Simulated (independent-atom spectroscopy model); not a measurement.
PaIn₃: X-ray fluorescence

Material: PaIn₃, density 9.557 g/cm³ (from a DFT-relaxed cell). Calculated with the Sherman equation for a thick sample under monochromatic light: primary fluorescence only, ideal detector. Only a fixed set of main lines is modelled (Kα, Kβ; from Sc Lℓ, Lη, Lα, Lβ1-4,6,15, Lγ1-3; from Gd Mα and Mβ, which are rough), and Siegbahn partners within 80 eV are merged at their weighted mean. Lines under 1 keV or 0.3 % are left out.

Input settings:

```yaml
task: "xrf"
elements: ["Pa", "In"]
counts: [1, 3]
density: 9.557   # g/cm^3
photon_energy: 15.0   # keV
incidence_angle: 30   # deg
take_off_angle: 60   # deg
```

Conditions: 15 keV photons, incidence 30°, take-off 60° from the surface.

```
energy (keV)  assignment  relative intensity  depth (μm)
       2.905       In Lℓ                 2.9         1.1
       3.086    Pa Mα1,2                62.6         1.3
       3.112       In Lη                 1.1         1.3
       3.240       Pa Mβ                47.5         1.4
       3.286    In Lα1,2               100.0         1.5
       3.487      In Lβ1                30.1         1.1
       3.559    In Lβ3,4                14.8         1.1
       3.608      In Lβ6                0.58         1.2
       3.714   In Lβ2,15                 7.3        0.98
       3.922      In Lγ1                 2.4        0.75
       4.160    In Lγ2,3                 1.9        0.73
```

The depth is the 1/e sampling depth of each line in this geometry.
